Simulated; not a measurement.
hypothetical Ti (diamond), conventional cell a = 5.6791 Å, b = 5.6791 Å, c = 5.6791 Å, α = 90.00°, β = 90.00°, γ = 90.00°. The calculation uses the primitive cell of 2 atoms, to which meshes and values per cell refer.

The relaxed cell is deformed in two ways at once: its volume V is scaled, and at that volume it is stretched along z (the c axis of the conventional cell) so that c/a changes. Fractional atomic positions are held.

Level of theory: PBE (plane waves to 420 eV, PAW, scalar-relativistic). k mesh 14×14×14 (Γ-centred), Fermi-Dirac smearing 0.05 eV. Compression counts positive. With partly filled bands, the response to shear is sensitive to the k mesh, so small differences along c/a are uncertain. Ti is run without spin polarisation. Ti was placed on the diamond prototype; in this space group it isn't among the measured cells at hand, so it is a hypothetical phase, unless it forms under other conditions; the measured cells at hand have space group No. 194 (hcp, the ambient phase) or 229 (bcc, the high-temperature phase). Ti was relaxed with its symmetry unable to fall. The last digit holds for this mesh only.

Changes of P (GPa) from the point V/V₀ = 1.000, (c/a)/(c/a)₀ = 1.000 when one coordinate moves alone (two changes are said to add if the coupling is within 5 % of the smaller one, nearly so within 20 %):

```
point                               change
----------------------------------  ------
V/V₀ = 1.000, (c/a)/(c/a)₀ = 0.880   -1.14
V/V₀ = 1.000, (c/a)/(c/a)₀ = 0.920   -0.60
V/V₀ = 1.000, (c/a)/(c/a)₀ = 0.960   -0.17
V/V₀ = 0.960, (c/a)/(c/a)₀ = 1.000    1.52
V/V₀ = 0.973, (c/a)/(c/a)₀ = 1.000    1.01
V/V₀ = 0.987, (c/a)/(c/a)₀ = 1.000    0.50
V/V₀ = 1.013, (c/a)/(c/a)₀ = 1.000   -0.48
V/V₀ = 1.027, (c/a)/(c/a)₀ = 1.000   -0.93
V/V₀ = 1.040, (c/a)/(c/a)₀ = 1.000   -1.35
V/V₀ = 1.000, (c/a)/(c/a)₀ = 1.040   -0.14
V/V₀ = 1.000, (c/a)/(c/a)₀ = 1.080   -0.41
V/V₀ = 1.000, (c/a)/(c/a)₀ = 1.120   -0.71
```

Question: Do the two effects add at V/V₀ = 1.040, (c/a)/(c/a)₀ = 0.880? Give the computed change.

Answer: The sum of the single changes is -1.35 + (-1.14) = -2.49; the calculation gives -2.25, so the coupling contributes 0.24 (over 20 % of the smaller single change, not additive).

(A scan under strain: stresses follow from slopes of the energy per volume, elastic moduli from its curvatures.)
